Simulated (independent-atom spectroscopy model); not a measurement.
**X-ray reflectivity of HfN / MoS₂ / Ir / ZrN / Si**

Calculated: specular X-ray reflectivity by Parratt recursion with Névot-Croce roughness and Henke factors; no beam divergence or background; θ is the grazing angle of incidence, not 2θ. Photon energy 17479.3 eV; layers from the top.

```
layer  density (g/cm³)  thickness (nm)  roughness of its top (nm)
  HfN            13.41            31.7                       0.35
 MoS₂             4.32            20.6                          1
   Ir            21.11            23.3                       0.15
  ZrN             7.01            12.6                       0.48
   Si             2.33       substrate                       0.55
```

(θ (°), log₁₀ R): (0.060, -0.02), (0.070, -0.02), (0.080, -0.03), (0.090, -0.03), (0.100, -0.04), (0.110, -0.04), (0.120, -0.05), (0.130, -0.05), (0.140, -0.06), (0.150, -0.07), (0.160, -0.07), (0.170, -0.09), (0.180, -0.10), (0.190, -0.12), (0.200, -0.15), (0.210, -0.20), (0.220, -0.33), (0.230, -0.54), (0.240, -0.75), (0.250, -0.73), (0.260, -1.31), (0.270, -0.86), (0.280, -0.88), (0.290, -2.87), (0.300, -1.08), (0.310, -1.26), (0.320, -2.05), (0.330, -1.47), (0.340, -1.49), (0.350, -2.86), (0.360, -1.36), (0.370, -1.54), (0.380, -2.30), (0.390, -2.26), (0.400, -1.58), (0.410, -2.14), (0.420, -2.40), (0.430, -1.84), (0.440, -2.17), (0.450, -3.54)

The reflectivity stays below one half from 0.22° on. Away from its ends the grid shows 7 minima deeper than 0.02 in log₁₀ R, and log₁₀ R is -3.5 at 0.45°. Above the critical angle this step would barely resolve the fastest fringes.
